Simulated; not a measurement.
Given:

Starting cell, hypothetical Ga (diamond):

```xyz
4
Lattice="0.0000 5.8843 5.8843 2.9422 0.0000 2.9422 2.9422 2.9422 0.0000" Properties=species:S:1:pos:R:3 pbc="T T T"
Ga     4.4132     4.4132     4.4132
Ga     4.4132     7.3554     7.3554
Ga     2.9422     2.9422     2.9422
Ga     2.9422     5.8843     5.8843
```

The atoms are displaced by Q × the pattern below (from a DFPT mode at L = (0.5, 0.0, 0.0), largest move 1; Q in Å), at fixed cell. It is one choice among 2 degenerate patterns. (q is in reciprocal vectors of the primitive cell; the cell shown is doubled to hold the pattern.)

```
atom       x       y       z
----  ------  ------  ------
Ga1   -0.285   0.520  -0.805
Ga2    0.285  -0.520   0.805
Ga3   -0.285   0.520  -0.805
Ga4    0.285  -0.520   0.805
```

Computed with PBE (plane waves to 420 eV, PAW, scalar-relativistic). k mesh 7×14×14 (Γ-centred), Fermi-Dirac smearing 0.05 eV. E stands for the smeared free energy. With partly filled bands, energies and forces of such displacements shift with the k mesh and the smearing. Ga was placed on the diamond prototype; in this space group it isn't among the measured cells at hand, so it is a hypothetical phase, unless it forms under other conditions. Ga was relaxed with its symmetry unable to fall. The zero of ΔE is the undisplaced structure.

The scan covers Q from -0.660 to 0.660 Å in 13 points.

Question: Which space group does the distorted structure have?

Answer: P-1 (No. 2), lowered from Fd-3m.

Question: Is this a single well or a double well?

Answer: A double well: the undisplaced structure is a maximum between two minima.

Question: By a smooth curve, how deep is the well, measured from the undisplaced structure?

Answer: 25.3 meV/cell, cell held fixed.

Question: What is the energy change at Q = 0.660 Å?

Answer: 8.0 meV/cell.

Question: By a smooth curve through the points, how far does the most displaced atom move to reach the deepest minimum?

Answer: 0.38 Å from zero.

(A displaced cell: forces are minus the slopes of the energy, force constants its curvatures, and phonons follow from these.)
